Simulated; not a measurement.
Polymorphs of SiOs, each relaxed with DFT-r²SCAN with PAW potentials:

A: P2_13
a = b = c = 4.7578 Å, α = β = γ = 90.00°

```csv
atom,site,symmetry,x,y,z
Si,4a,.3.,0.8355,0.8355,0.8355
Os,4a,.3.,0.1236,0.1236,0.1236
```

B: CsCl type (Pm-3m)
a = b = c = 2.935 Å, α = β = γ = 90.00°

| atom | site | symmetry | x | y | z |
|---|---|---|---|---|---|
| Si | 1b | m-3m | 0.5000 | 0.5000 | 0.5000 |
| Os | 1a | m-3m | 0.0000 | 0.0000 | 0.0000 |

**Question.** Rank these by energy per atom at 0 K (lowest first), as r²SCAN gives it.

**Answer.** A (+0 meV/atom), B (+29 meV/atom)

**Question.** Give each one's gap.

**Answer.** A 0.61 eV; B no gap.

Standing as an ambient phase not checked: A; B. All cells were relaxed under the symmetry of their starts (and spin orders); stability against distortions was not tested throughout. Rows with no word on spin ran without spin polarisation. Scalar-relativistic: spin–orbit coupling is off unless named, which matters more the heavier the elements.

Energies hold the estimated change up to a 700 eV cutoff; steps of a few meV lie near the error of the meshes.

Potentials: the later of the program's two PAW sets.
